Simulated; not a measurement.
Input file for the program:

Input:
```yaml
crystal:
  lattice:
    - [3.5745445505, 0.0, 0.0]
    - [-1.7872722753, 3.0956463877, 0.0]
    - [0.0, 0.0, 46.0]
  periodic: [true, true, false]
  atoms:
    - { symbol: As, position: [0.3333333333, 0.6666666667, 0.3910155068] }
    - { symbol: Ge, position: [0.6666666667, 0.3333333333, 0.4160322562] }
    - { symbol: As, position: [0.6666666667, 0.3333333333, 0.4682786575] }
    - { symbol: Mo, position: [0.0, 0.0, 0.5] }
    - { symbol: As, position: [0.6666666667, 0.3333333333, 0.5317213425] }
    - { symbol: Ge, position: [0.6666666667, 0.3333333333, 0.5839677438] }
    - { symbol: As, position: [0.3333333333, 0.6666666667, 0.6089844932] }
kpoints:
  mp_grid: { grid: [12, 12, 1] }
hamiltonian:
  xc: r2scan
  dispersion: d4
  pseudopotentials: { kind: paw }
scf:
  occupations: { method: gaussian, width: 0.005 }
relax:
  f_tol: 0.005
  max_steps: 150
output:
  eigenvalues: true
  stress: true
  write_potential: true
  volumetric_format: []
```

Output (shortened):

```
WARN output.stress: scf.convergence.dr2_threshold = 2.5e-8 eV (the default of a walk held to its f_tol) is looser than the 7e-10 eV advised for a printed …
Pseudopotential: As, paw, valence charge 15
Pseudopotential: Ge, paw, valence charge 14
Pseudopotential: Mo, paw, valence charge 14
Functional definition: r2SCAN
Crystal: 7 atoms, lattice volume = 509.014 Å³
Basis set: ecut = 500 eV, 13091 PW (Γ), exchange–correlation on 108×108×1440 points (64 copies of the dense FFT grid, shifted against one another)
Bands: 62, of which v1, the nominal top of the filled ones, is band 51 counted from 1 (50 counted from 0)
Symmetry: 12 space group operations
Space group: P-6m2 (ITA 187), of the structure as read, at distance tolerance 8.0e-5 Å
k-points: 19 of 144 (time reversal used)
SCF iter   1: F=—  HF=-33032.975125 eV  |F-HF|=—  |Δ(HF+E_count)|=         —  Δρ=3.99e-3  dr2=3.69e-1  dr2_τ=3.34e-2  ethr=1.77e-3  ⟨swp⟩=12.1  Hψ=6245  notcnv=0  defer=13
preconditioner: auto → Resta (q_TF=auto, 2.087 Å⁻¹)
SCF iter   2: F=—  HF=-33033.057219 eV  |F-HF|=—  |Δ(HF+E_count)|=   8.21e-2  Δρ=4.44e-3  dr2=8.69e-1  dr2_τ=1.19e-2  ethr=3.61e-4  ⟨swp⟩=5.1  Hψ=3000  notcnv=0  defer=86
SCF iter   3: F=—  HF=-33032.980523 eV  |F-HF|=—  |Δ(HF+E_count)|=   7.67e-2  Δρ=1.72e-3  dr2=1.10e-2  dr2_τ=1.26e-3  ethr=3.61e-4  ⟨swp⟩=3.7  Hψ=1517  notcnv=0  defer=86
SCF iter   4: F=—  HF=-33032.982262 eV  |F-HF|=—  |Δ(HF+E_count)|=   1.74e-3  Δρ=8.43e-4  dr2=2.87e-3  dr2_τ=2.29e-4  ethr=1.08e-5  ⟨swp⟩=4.8  Hψ=3031  notcnv=0  defer=85
SCF iter   5: F=—  HF=-33032.982924 eV  |F-HF|=—  |Δ(HF+E_count)|=   6.63e-4  Δρ=4.04e-4  dr2=4.96e-4  dr2_τ=4.00e-5  ethr=2.81e-6  ⟨swp⟩=3.8  Hψ=2028  notcnv=0  defer=85
SCF iter   6: F=—  HF=-33032.983251 eV  |F-HF|=—  |Δ(HF+E_count)|=   3.26e-4  Δρ=9.52e-5  dr2=5.29e-5  dr2_τ=5.50e-6  ethr=4.86e-7  ⟨swp⟩=3.0  Hψ=1967  notcnv=0  defer=85
SCF iter   7: F=—  HF=-33032.983271 eV  |F-HF|=—  |Δ(HF+E_count)|=   2.01e-5  Δρ=3.01e-5  dr2=2.72e-6  dr2_τ=2.15e-7  ethr=5.19e-8  ⟨swp⟩=3.1  Hψ=2140  notcnv=0  defer=85
SCF iter   8: F=-33032.983275 eV  HF=-33032.983275 eV  |F-HF|=2.73e-7  |Δ(HF+E_count)|=   4.22e-6  Δρ=8.57e-6  dr2=2.96e-7  dr2_τ=1.22e-8  ethr=6.13e-10  ⟨swp⟩=28.7  Hψ=14738  notcnv=0
SCF 1 converged in 8 iterations: F = -33032.983275 eV  dr2 = 2.96e-7
relax step   1: F+E_penalty+E_count = -33032.98327545 eV  Δ(F+E_penalty+E_count) = +0.000e0 eV  max|allowed force component| = 3.953e-1 eV/Å  Δτ_max = 0.0000 Å  (8 SCF iters, dr2 threshold 6.25e-7 eV, accepted)
Crystal: 7 atoms, lattice volume = 509.014 Å³
iter 1 solved again at ethr=3.43e-5 eV; its pass at ethr=3.10e-3 eV (dr2=3.50e-2 eV) is discarded
SCF iter   1: F=—  HF=-33032.976247 eV  |F-HF|=—  |Δ(HF+E_count)|=         —  Δρ=2.96e-3  dr2=3.32e-2  dr2_τ=4.80e-2  ethr=3.43e-5  ⟨swp⟩=3.5  Hψ=4306  notcnv=0  defer=85
preconditioner: auto → Resta (q_TF=auto, 2.087 Å⁻¹)
SCF iter   2: F=—  HF=-33032.992855 eV  |F-HF|=—  |Δ(HF+E_count)|=   1.66e-2  Δρ=1.85e-3  dr2=3.83e-2  dr2_τ=1.89e-3  ethr=3.25e-5  ⟨swp⟩=4.3  Hψ=2088  notcnv=0  defer=85
SCF iter   3: F=—  HF=-33032.992813 eV  |F-HF|=—  |Δ(HF+E_count)|=   4.23e-5  Δρ=1.53e-3  dr2=2.98e-2  dr2_τ=8.17e-4  ethr=3.25e-5  ⟨swp⟩=3.7  Hψ=1694  notcnv=0  defer=85
SCF iter   4: F=—  HF=-33032.991724 eV  |F-HF|=—  |Δ(HF+E_count)|=   1.09e-3  Δρ=5.00e-4  dr2=9.79e-4  dr2_τ=2.05e-5  ethr=2.93e-5  ⟨swp⟩=2.9  Hψ=1765  notcnv=0  defer=85
SCF iter   5: F=—  HF=-33032.991860 eV  |F-HF|=—  |Δ(HF+E_count)|=   1.36e-4  Δρ=1.46e-4  dr2=1.76e-4  dr2_τ=9.16e-6  ethr=9.59e-7  ⟨swp⟩=3.1  Hψ=1881  notcnv=0  defer=85
SCF iter   6: F=—  HF=-33032.991879 eV  |F-HF|=—  |Δ(HF+E_count)|=   1.89e-5  Δρ=5.76e-5  dr2=1.39e-5  dr2_τ=4.77e-7  ethr=1.73e-7  ⟨swp⟩=3.0  Hψ=1864  notcnv=0  defer=85
SCF iter   7: F=-33032.991890 eV  HF=-33032.991888 eV  |F-HF|=2.49e-6  |Δ(HF+E_count)|=   8.87e-6  Δρ=2.30e-5  dr2=2.62e-6  dr2_τ=4.68e-8  ethr=9.57e-9  ⟨swp⟩=28.2  Hψ=14736  notcnv=0
SCF 2 converged in 7 iterations: F = -33032.991890 eV  dr2 = 2.62e-6
relax step   2: F+E_penalty+E_count = -33032.99189035 eV  Δ(F+E_penalty+E_count) = -8.615e-3 eV  max|allowed force component| = 3.506e-1 eV/Å  Δτ_max = 0.0813 Å  (7 SCF iters, dr2 threshold 9.76e-6 eV, accepted)
Crystal: 7 atoms, lattice volume = 509.014 Å³
SCF iter   1: F=—  HF=-33032.986941 eV  |F-HF|=—  |Δ(HF+E_count)|=         —  Δρ=1.47e-3  dr2=7.09e-3  dr2_τ=1.21e-2  ethr=7.43e-5  ⟨swp⟩=5.6  Hψ=2499  notcnv=0  defer=85
preconditioner: auto → Resta (q_TF=auto, 2.087 Å⁻¹)
SCF iter   2: F=—  HF=-33033.002452 eV  |F-HF|=—  |Δ(HF+E_count)|=   1.55e-2  Δρ=8.94e-4  dr2=4.77e-3  dr2_τ=3.67e-4  ethr=6.95e-6  ⟨swp⟩=4.1  Hψ=2315  notcnv=0  defer=85
SCF iter   3: F=—  HF=-33033.002866 eV  |F-HF|=—  |Δ(HF+E_count)|=   4.14e-4  Δρ=7.17e-4  dr2=6.93e-3  dr2_τ=2.66e-4  ethr=4.68e-6  ⟨swp⟩=4.0  Hψ=1931  notcnv=0  defer=85
SCF iter   4: F=—  HF=-33033.002540 eV  |F-HF|=—  |Δ(HF+E_count)|=   3.26e-4  Δρ=1.64e-4  dr2=8.07e-4  dr2_τ=5.62e-6  ethr=4.68e-6  ⟨swp⟩=3.8  Hψ=1717  notcnv=0  defer=85
SCF iter   5: F=—  HF=-33033.002476 eV  |F-HF|=—  |Δ(HF+E_count)|=   6.34e-5  Δρ=7.26e-5  dr2=3.17e-5  dr2_τ=7.51e-7  ethr=7.91e-7  ⟨swp⟩=3.1  Hψ=1807  notcnv=0  defer=85
SCF iter   6: F=-33033.002482 eV  HF=-33033.002480 eV  |F-HF|=2.13e-6  |Δ(HF+E_count)|=   3.36e-6  Δρ=2.82e-5  dr2=2.69e-6  dr2_τ=5.75e-8  ethr=7.53e-9  ⟨swp⟩=24.7  Hψ=14412  notcnv=0
SCF 3 converged in 6 iterations: F = -33033.002482 eV  dr2 = 2.69e-6
relax step   3: F+E_penalty+E_count = -33033.00248165 eV  Δ(F+E_penalty+E_count) = -1.059e-2 eV  max|allowed force component| = 2.259e-2 eV/Å  Δτ_max = 0.0331 Å  (6 SCF iters, dr2 threshold 7.68e-6 eV, accepted)
Crystal: 7 atoms, lattice volume = 509.014 Å³
SCF iter   1: F=—  HF=-33033.002500 eV  |F-HF|=—  |Δ(HF+E_count)|=         —  Δρ=3.99e-5  dr2=1.00e-5  dr2_τ=4.24e-6  ethr=2.61e-8  ⟨swp⟩=2.9  Hψ=2703  notcnv=0  defer=85
preconditioner: auto → Resta (q_TF=auto, 2.087 Å⁻¹)
SCF iter   2: F=—  HF=-33033.002504 eV  |F-HF|=—  |Δ(HF+E_count)|=   3.98e-6  Δρ=3.07e-5  dr2=1.47e-5  dr2_τ=1.09e-6  ethr=9.82e-9  ⟨swp⟩=3.0  Hψ=1865  notcnv=0  defer=85
SCF iter   3: F=—  HF=-33033.002503 eV  |F-HF|=—  |Δ(HF+E_count)|=   1.08e-6  Δρ=1.70e-5  dr2=3.12e-6  dr2_τ=8.32e-8  ethr=9.82e-9  ⟨swp⟩=3.0  Hψ=1545  notcnv=0  defer=85
SCF iter   4: F=—  HF=-33033.002503 eV  |F-HF|=—  |Δ(HF+E_count)|=   2.00e-7  Δρ=8.30e-6  dr2=5.49e-7  dr2_τ=6.84e-9  ethr=3.05e-9  ⟨swp⟩=2.9  Hψ=1626  notcnv=0  defer=85
SCF iter   5: F=—  HF=-33033.002504 eV  |F-HF|=—  |Δ(HF+E_count)|=   1.80e-7  Δρ=2.77e-6  dr2=3.48e-8  dr2_τ=7.97e-10  ethr=5.38e-10  ⟨swp⟩=3.0  Hψ=1616  notcnv=0  defer=85
SCF iter   6: F=-33033.002504 eV  HF=-33033.002504 eV  |F-HF|=8.99e-9  |Δ(HF+E_count)|=   8.28e-8  Δρ=8.77e-7  dr2=6.89e-9  dr2_τ=6.29e-11  ethr=3.13e-11  ⟨swp⟩=18.6  Hψ=10620  notcnv=0
SCF 4 converged in 6 iterations: F = -33033.002504 eV  dr2 = 6.89e-9
relax step   4: F+E_penalty+E_count = -33033.00250360 eV  Δ(F+E_penalty+E_count) = -2.195e-5 eV  max|allowed force component| = 3.533e-3 eV/Å  Δτ_max = 0.0009 Å  (6 SCF iters, accepted)
Crystal: 7 atoms, lattice volume = 509.014 Å³
iter 1 solved again at ethr=6.76e-12 eV; its pass at ethr=3.10e-3 eV (dr2=6.90e-9 eV) is discarded
SCF iter   1: F=—  HF=-33033.002504 eV  |F-HF|=—  |Δ(HF+E_count)|=         —  Δρ=8.77e-7  dr2=6.89e-9  dr2_τ=6.29e-11  ethr=6.76e-12  ⟨swp⟩=1.1  Hψ=3265  notcnv=0
preconditioner: auto → Resta (q_TF=auto, 2.087 Å⁻¹)
SCF iter   2: F=-33033.002504 eV  HF=-33033.002504 eV  |F-HF|=4.81e-9  |Δ(HF+E_count)|=   6.50e-9  Δρ=4.69e-7  dr2=4.02e-9  dr2_τ=4.79e-11  ethr=6.75e-12  ⟨swp⟩=13.2  Hψ=9288  notcnv=0
SCF 5 converged in 2 iterations: F = -33033.002504 eV  dr2 = 4.02e-9
WARN: The output density's exchange-correlation potential varies sharply where the density is thin …
the relaxation is at rest under the 12 symmetry operations that the run kept from its start: a minimum is not shown …
SCF converged after 2 iterations
Free energy (F): -33033.002504 eV
Harris-Foulkes:  -33033.002504 eV  (|F-HF|=4.81e-9)
Internal energy: -33033.002504 eV  (E = F + TS)
E sigma→0 (E₀):  -33033.002504 eV
Fermi energy:    -4.686627 eV
--- Per-component energies (eV) ---
  E_band       = -2989.773954
  E_kinetic    = 1079.189652
  E_local      = -644184.556983  (includes V_loc(G=0)·N_el)
  E_nonlocal   = -1694.732546
  E_hartree    = 321208.889345
  E_xc         = -615.343895
  E_vxc        = -732.368506  (∫ρ·V_xc dr)
  E_paw        = -14677.833073  (= ΣΔE_a)
  E_vpaw       = 82.282636  (= ΣTr[D̂ρ^β])
  E_aug_tail   = 0.000008  (compensation charges beyond the density's cutoff)
  E_vtau       = 42.591607  (kinetic-family band-sum trace: ∫τ·v_τ [+ j·A + Jᵃ·Aᵃ] dr)
  E_ewald      = 305860.497036
  E_disp       = -0.889681  (pairwise vdW)
  E_core_change = -8.222366  (= ΣΔE_core)
  E_smearing   =  0.000000  (= −TS)
  E_closure    = 0.000000  (closes the sum)
  Σ components = -33033.002504   (vs F -33033.002504, Δ=0.00e0)
  [band-id]    e_kinetic+e_local+e_nonlocal+2·e_hartree+e_vxc+e_vpaw+e_augmentation_tail+e_vtau = -2989.815442   (vs E_band -2989.773954, Δ=-4.15e-2)
--- Forces (eV/Å), atoms counted from 1 ---
  atom   1  As     0.00000000     0.00000000     0.00040680
  atom   2  Ge     0.00000000     0.00000000     0.00353056
  atom   3  As     0.00000000     0.00000000    -0.00264436
  atom   4  Mo     0.00000000     0.00000000     0.00000000
  atom   5  As     0.00000000     0.00000000     0.00264436
  atom   6  Ge     0.00000000     0.00000000    -0.00353056
  atom   7  As     0.00000000     0.00000000    -0.00040680
  max |Σ_I F_I| component: 9.02e-17 eV/Å
--- 2D stress c σ (N/m, compression-positive) ---
        5.297084       0.000000       0.000000
        0.000000       5.297084       0.000000
        0.000000       0.000000       0.000000
  P = ½ c Tr σ = 5.2971 N/m
--- Band table (eV; the first three rows and the last of 19) ---
  k-point 0: bands = ["-67.7366", "-41.3527", "-41.3527", "-41.1707", "-41.1542", "-41.1156", "-41.1156", "-41.0819", "-41.0819", "-41.0812", "-41.0812", "-41.0812", "-41.0812", "-41.0564", "-41.0564", "-41.0377", "-41.0377", "-41.0377", "-41.0377", …
  k-point 1: bands = ["-67.7360", "-41.3544", "-41.3513", "-41.1803", "-41.1539", "-41.1198", "-41.1157", "-41.0819", "-41.0812", "-41.0812", "-41.0808", "-41.0807", "-41.0805", "-41.0641", "-41.0560", "-41.0378", "-41.0378", "-41.0377", "-41.0377", …
  k-point 2: bands = ["-67.7343", "-41.3591", "-41.3474", "-41.2065", "-41.1529", "-41.1251", "-41.1158", "-41.0817", "-41.0812", "-41.0812", "-41.0796", "-41.0796", "-41.0767", "-41.0711", "-41.0549", "-41.0382", "-41.0382", "-41.0377", "-41.0377", …
  k-point 18: bands = ["-67.7264", "-41.4176", "-41.2978", "-41.2556", "-41.1274", "-41.1237", "-41.1221", "-41.1172", "-41.0782", "-41.0782", "-41.0769", "-41.0769", "-41.0750", "-41.0560", "-41.0530", "-41.0525", "-41.0390", "-41.0390", "-41.0387", …
  ° read free of the cell's end (the report's vacuum.weakly_bound_levels)
--- Relaxed structure (4 steps of the walk, 4 accepted, 0 SCFs on fresh bases) ---
  F+E_penalty+E_count = -33033.00250360 eV   max|allowed force component| = 3.533e-3 eV/Å
  cell:  # Å, volume = 509.0142 Å³
    - [3.5745445505044877, 2.886751793234947e-11, 0.0]
    - [-1.7872722752772439, 3.09564638768168, 0.0]
    - [0.0, 0.0, 46.0]
  atoms:
    - { symbol: As, position: [0.3333333333333333, 0.6666666666666667, 0.3899591958357278] }
    - { symbol: Ge, position: [0.6666666666666667, 0.33333333333333326, 0.4156173058720316] }
    - { symbol: As, position: [0.6666666666666667, 0.33333333333333326, 0.4677622914812171] }
    - { symbol: Mo, position: [-5.286776307823468e-17, -4.758098676895717e-17, 0.5] }
    - { symbol: As, position: [0.6666666666666667, 0.33333333333333326, 0.5322377085187828] }
    - { symbol: Ge, position: [0.6666666666666667, 0.33333333333333326, 0.5843826941279684] }
    - { symbol: As, position: [0.3333333333333333, 0.6666666666666667, 0.6100408041642722] }
```

Cost: about 12 core-minutes (a rough figure) on shared cores.

This run is a variant of the relaxed cell: strain -2 % along x, -2 % along y, atoms relaxed.

The layer was typed in or built on a layer type; whether it exists free-standing was not checked. The strained cell keeps its size and symmetry.

Potentials: the later of the program's two PAW sets.

The program is a plane-wave DFT code.
